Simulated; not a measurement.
Simulated. Plane-wave DFT: natural occupations of the f shells on orthogonalised atomic orbitals at the end of the run, rising, by spin; atoms or cell relaxed as the task says.

```
cell
1.0
     7.6931    0.0000    0.0000
     0.0000    7.6931    0.0000
     0.0000    0.0000    7.6931
Gd Tl
4 12
Direct
  0.2382 0.6092 0.6140
  0.7374 0.6085 0.1149
  0.2370 0.6090 0.1144
  0.7359 0.1089 0.6138
  0.9800 0.8607 0.8570
  0.4917 0.3550 0.8586
  0.4916 0.8636 0.3684
  0.9796 0.3575 0.8569
  0.4914 0.8624 0.8594
  0.7354 0.1092 0.1132
  0.2316 0.1090 0.1129
  0.7320 0.6092 0.6135
  0.2351 0.1089 0.6142
  0.9806 0.3569 0.3706
  0.4910 0.3545 0.3693
  0.9797 0.8615 0.3710
```

Starting moments (μB): Gd number 1 7.57, Gd number 2 7.56, Gd number 3 7.66, Gd number 4 7.41; others 0.

- cell charge: 0 e
- spin: collinear
- lower state search: off
- functional: PBE
- wave cutoff: 420 eV
- k mesh: 2, 2, 2
- k shift: 0, 0, 0 mesh steps
- gaussian smearing: 0.05 eV
- task: single point

How are the f shells occupied at the end?



```tsv
shell atom	shell element	shell spin	shell occupation 1 (e)	shell occupation 2 (e)	shell occupation 3 (e)	shell occupation 4 (e)	shell occupation 5 (e)	shell occupation 6 (e)	shell occupation 7 (e)
1	Gd	up	1	1	1	1	1	1	1
1	Gd	down	0.01	0.01	0.02	0.03	0.04	0.05	0.09
2	Gd	up	1	1	1	1	1	1	1
2	Gd	down	0.01	0.01	0.02	0.03	0.05	0.05	0.09
3	Gd	up	1	1	1	1	1	1	1
3	Gd	down	0.01	0.01	0.02	0.02	0.02	0.02	0.06
4	Gd	up	1	1	1	1	1	1	1
4	Gd	down	0.02	0.02	0.02	0.03	0.03	0.03	0.04
```

Caveats: Gd without a U keeps its half-filled shell, but its 4f levels lie too near the Fermi level; occupations loosely converged; open f or d shells may hold a state above the lowest.

Wall-clock times: PBE single point (16 atoms), 51 s; PBE cell relaxation (2 runs, 4 to 16 atoms), 18 s to 4.2 min each. They ran on 8 threads of Arm Neoverse V1. Launch command: `dft run input.yaml --threads 8 --pin off --max-ram 14336MiB --backend cpu --events-out ev --progress --plain --runs-dir out`. The times give a sense of scale, and aren't a controlled comparison. The hosts were shared, and the program was a development build.
